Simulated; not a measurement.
# How much do the gradients of La₅Tl₃ depend on the method?

Cell: a computed structure from the Materials Project (it need not be an observed phase), taken as it stands.

```cif
data_La5Tl3
_symmetry_space_group_name_H-M 'I4/mcm'
_symmetry_Int_Tables_number 140
_cell_length_a 12.8771
_cell_length_b 12.8771
_cell_length_c 6.3929
_cell_angle_alpha 90.000
_cell_angle_beta 90.000
_cell_angle_gamma 90.000
loop_
_atom_site_label
_atom_site_type_symbol
_atom_site_symmetry_multiplicity
_atom_site_Wyckoff_symbol
_atom_site_fract_x
_atom_site_fract_y
_atom_site_fract_z
La1 La 16 k 0.2212 0.0826 0.5000
La9 La 4 b 0.0000 0.5000 0.7500
Tl11 Tl 8 h 0.6634 0.1634 0.5000
Tl15 Tl 4 a 0.0000 0.0000 0.2500
```

One atom of each set is listed; the run and its k-mesh use a cell of 16 atoms with edges of 9.65, 9.65, 9.65 Å.

First run. The numbers come from a DFT calculation (PBE, plane waves and PAW, scalar-relativistic, 420 eV cutoff, Γ-centred 5×5×5 k-points, Fermi–Dirac smearing 0.05 eV).

```
site  V_zz (10²¹ V/m²)     η
 La1             -8.89  0.52
 La9              24.5  0.00
Tl11              4.92  0.44
Tl15              32.8  0.00
```

Second run. The same atoms and settings, except that the functional is r2SCAN, the cutoff is 500 eV and the mesh is 6×6×6.

Problem. What does the second run give?

Solution. 

```json
{"site": "La1", "V_zz": "-9.34", "η": "0.54", "change of V_zz": "-0.45"}
{"site": "La9", "V_zz": "27.9", "η": "0.00", "change of V_zz": "+3.43"}
{"site": "Tl11", "V_zz": "-4.42", "η": "0.88", "change of V_zz": "–"}
{"site": "Tl15", "V_zz": "37.5", "η": "0.00", "change of V_zz": "+4.71"}
```

The largest change of V_zz along a kept axis is on Tl15, from 32.8 to 37.5. In per cent, |V_zz| changes by +5 to +14 on La, +14 on Tl (all sites that start above 2, bar those whose gradient vanishes or changes sign or whose main axis turns by over 40°). On Tl11 the largest principal value lies along another axis in the second run, so the two V_zz can't be compared directly.

Spin–orbit coupling is left out, which by the program's warning shifts gradients at and beside heavy atoms such as Tl by some per cent, and by up to a factor of two.

Of two timed runs behind this (inputs of 16 atoms), the shorter took 2.9 min of wall time and the longer 9.9 min, on one thread of Arm Neoverse V1. Launch command: `dft run input.yaml --threads 1 --pin off --max-ram 3072MiB --backend cpu --events-out ev --progress --plain --runs-dir out`. The hosts were shared with other jobs. The program was a development build.
